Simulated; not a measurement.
Monolayer Al₂O₃ (polar In2Se3 (zinc-blende-like)-type, P3m1 in the vacuum cell, 5 atoms) under equal strain ε along x and y, atoms relaxed, DFT-r²SCAN+D4 with PAW potentials. Strained cells keep size and symmetry, so buckling is not allowed; words on stability below refer to the unstrained layer.

```json
[
 {"ε (%)": "-4", "tension xx (N/m)": "?", "gap on the k-mesh (eV)": "?"},
 {"ε (%)": "-2", "tension xx (N/m)": "-7.60", "gap on the k-mesh (eV)": "3.50"},
 {"ε (%)": "0", "tension xx (N/m)": "0.00", "gap on the k-mesh (eV)": "3.21"},
 {"ε (%)": "2", "tension xx (N/m)": "6.51", "gap on the k-mesh (eV)": "2.90"},
 {"ε (%)": "4", "tension xx (N/m)": "12.04", "gap on the k-mesh (eV)": "2.61"}
]
```

**Question.** Fit the shown tensions and predict the withheld one.

**Answer.** A parabola gives σ = -0.02 + 353.0ε + (-1294)ε² N/m, whose slope estimates C11 + C12. At ε = -0.04 that is -16.21 N/m. The run itself gave -16.43 N/m.

**Question.** Do the same for the gap, with a straight line.

**Answer.** E_g = 3.20 + (-14.90)ε eV gives 3.80 eV. The run gave 3.78 eV.

The layer was typed in or built on a layer type; whether it exists free-standing was not checked. The r²SCAN+D4 relaxation kept the symmetry of its start; its stability against distortions is not shown here.

Potentials: the later of the program's two PAW sets.
